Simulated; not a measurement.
A starting guess for Zn3P4W:

```yaml
crystal:
  lattice:
    - [7.84580, 0.00000, 0.00000]
    - [0.00000, 6.78770, 0.00000]
    - [0.00000, 0.00000, 6.40140]
  atoms:
    - { symbol: Zn, position: [0.25141, 0.83246, 0.73070] }
    - { symbol: Zn, position: [0.24859, 0.16754, 0.23070] }
    - { symbol: Zn, position: [0.74859, 0.83246, 0.73070] }
    - { symbol: Zn, position: [0.75141, 0.16754, 0.23070] }
    - { symbol: Zn, position: [0.00000, 0.33323, 0.72971] }
    - { symbol: Zn, position: [0.50000, 0.66677, 0.22971] }
    - { symbol: W, position: [0.00000, 0.67020, 0.22929] }
    - { symbol: W, position: [0.50000, 0.32980, 0.72929] }
    - { symbol: P, position: [0.76290, 0.82682, 0.11320] }
    - { symbol: P, position: [0.73710, 0.17318, 0.61320] }
    - { symbol: P, position: [0.23710, 0.82682, 0.11320] }
    - { symbol: P, position: [0.26290, 0.17318, 0.61320] }
    - { symbol: P, position: [0.00000, 0.35650, 0.11271] }
    - { symbol: P, position: [0.50000, 0.64350, 0.61271] }
    - { symbol: P, position: [0.00000, 0.67108, 0.57976] }
    - { symbol: P, position: [0.50000, 0.32892, 0.07976] }
```

Task: What pressure and largest force component does r²SCAN in a plane-wave PAW code find here?

Result: -1.1 GPa and 1.04 eV/Å.

Task: Cell and atoms are relaxed under the start's symmetry. What changes?

Result: The volume shrinks by 4.2 % and the energy changes by -24 meV/atom; space group Pmn2_1. Structure at the end of this first relaxation, on a coarse k-mesh:
```yaml
crystal:
  lattice:
    - [7.70649, 0.00000, 0.00000]
    - [0.00000, 6.66415, 0.00000]
    - [0.00000, 0.00000, 6.35957]
  atoms:
    - { symbol: Zn, position: [0.25141, 0.83012, 0.73428] }
    - { symbol: Zn, position: [0.24859, 0.16988, 0.23428] }
    - { symbol: Zn, position: [0.74859, 0.83012, 0.73428] }
    - { symbol: Zn, position: [0.75141, 0.16988, 0.23428] }
    - { symbol: Zn, position: [0.00000, 0.34046, 0.73138] }
    - { symbol: Zn, position: [0.50000, 0.65954, 0.23138] }
    - { symbol: W, position: [0.00000, 0.67117, 0.22680] }
    - { symbol: W, position: [0.50000, 0.32883, 0.72680] }
    - { symbol: P, position: [0.75363, 0.83231, 0.10952] }
    - { symbol: P, position: [0.74637, 0.16769, 0.60952] }
    - { symbol: P, position: [0.24637, 0.83231, 0.10952] }
    - { symbol: P, position: [0.25363, 0.16769, 0.60952] }
    - { symbol: P, position: [0.00000, 0.34714, 0.10779] }
    - { symbol: P, position: [0.50000, 0.65286, 0.60779] }
    - { symbol: P, position: [0.00000, 0.67328, 0.58570] }
    - { symbol: P, position: [0.50000, 0.32672, 0.08570] }
```

The start of the workflow was typed in or built on a structure type; neither database checked (COD, Materials Project) lists it. Its standing as an ambient phase is unchecked. Symmetry was held in the r²SCAN relaxation; its stability against distortions is not shown here. No spin polarisation was allowed. Spin–orbit coupling is left out wherever it is not named.

Potentials: the later of the program's two PAW sets.
